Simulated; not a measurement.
## How far is this BPd5 from the hull?

These are results of DFT PBE, scalar-relativistic, plane waves, PAW, not measurements. Settings: cutoff 420 eV, Γ-centred meshes spaced at most about 0.3 Å⁻¹, and about 0.25 Å⁻¹ or finer for metals (2π included), Gaussian smearing. No spin polarisation.

The zero of energy is the elements' standard structures at the same level; no fitted shifts are applied.

Temperature and zero-point effects are left out. For metals, differences of a few meV/atom aren't resolved.

The competitors are the elements and 7 reference phases of this chemical system (from databases or known types: B2Pd5, B3Pd16, BPd2, BPd3, BPd4, BPd5, BPd6), relaxed at the same level; other known phases may be missing.

The candidate was reached from: a relaxed cell, shaken at random and relaxed again.

Space group I4/m (No. 87). a = 6.348 Å, b = 6.348 Å, c = 4.250 Å, α = 90.00°, β = 90.00°, γ = 90.00°
| atom | site | symmetry | x | y | z |
| --- | --- | --- | --- | --- | --- |
| B | 2b | 4/m.. | 0.0000 | 0.0000 | 0.5000 |
| Pd | 8h | m.. | 0.1931 | 0.5994 | 0.0000 |
| Pd | 2a | 4/m.. | 0.0000 | 0.0000 | 0.0000 |

Problem. Is it stable, and against what?

Solution. Not the lowest form: another structure of the same formula lies lower. Its formation energy is -0.195 eV/atom. The lowest competing phase at this composition is this:

```csv
phase,space group,source,share of atoms,ΔE_f (eV/atom)
BPd5,P2_1/c (No. 14),Materials Project,1.0000,-0.223
```

The candidate lies 28 meV/atom above this phase (29 meV/atom from unrounded values). The candidate matches no cell in the subsets of the Crystallography Open Database and the Materials Project at hand. That margin is within the range where metastable phases are often made. Checks: no imaginary mode on a 2×2×2 q mesh.
